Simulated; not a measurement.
## CdHgC4Se4N4: do the settings matter for the field gradients?

Cell: a measured structure from the Crystallography Open Database (COD) whose atoms were relaxed with PBE, the cell held.

```cif
data_CdHgC4Se4N4
_symmetry_space_group_name_H-M 'I-4'
_symmetry_Int_Tables_number 82
_cell_length_a 11.6495
_cell_length_b 11.6495
_cell_length_c 4.5128
_cell_angle_alpha 90.000
_cell_angle_beta 90.000
_cell_angle_gamma 90.000
loop_
_atom_site_label
_atom_site_type_symbol
_atom_site_symmetry_multiplicity
_atom_site_Wyckoff_symbol
_atom_site_fract_x
_atom_site_fract_y
_atom_site_fract_z
Cd Cd 2 a 0.0000 0.0000 0.0000
Hg Hg 2 d 0.0000 0.5000 0.7500
C C 8 g 0.0849 0.7713 0.6130
Se Se 8 g 0.1308 0.6438 0.4192
N N 8 g 0.0554 0.8551 0.7345
```

One atom of each set is listed; the run and its k-mesh use a cell of 14 atoms with edges of 8.54, 8.54, 8.54 Å.

Reference run. Level of theory: DFT, PBE, plane waves and PAW, scalar-relativistic, 420 eV cutoff, Γ-centred 7×7×7 k-points, Fermi–Dirac smearing 0.02 eV.

Question: The input is changed as follows: `hamiltonian.xc`: pbe → pbesol; `basis.ecutrho_ratio`: not typed → 8; `hamiltonian.dispersion`: not typed → d3bjatm. What happens to V_zz (10²¹ V/m²) and η?

Answer: 

```csv
site,V_zz reference,η reference,V_zz changed,η changed
Cd,1.98,0.00,1.94,0.00
Hg,4.49,0.00,4.41,0.00
C,-3.07,0.04,-3.06,0.04
Se,51.8,0.65,50.5,0.66
N,-2.94,0.56,-2.93,0.56
```

The largest change of V_zz is on Se, from 51.8 to 50.5. In per cent, |V_zz| changes by -2 on Cd, -2 on Hg, -1 on C, -2 on Se, 0 on N (all sites that start above 0.5). The dispersion term itself leaves the density as it is.

On the reference run: Spin–orbit coupling is left out, which by the program's warning shifts gradients at and beside heavy atoms such as Hg by some per cent, and by up to a factor of two. The database entry as given showed forces above 3 eV/Å or a pressure above 30 GPa, though relaxing it moves no atom far.

Of two timed runs behind this (inputs of 14 atoms), the shorter took 3.3 min of wall time and the longer 11 min, on one thread of Arm Neoverse V2. Launch command: `dft run input.yaml --threads 1 --pin off --max-ram 3072MiB --backend cpu --events-out ev --progress --plain --runs-dir out`. The hosts were shared, and the program was a development build.
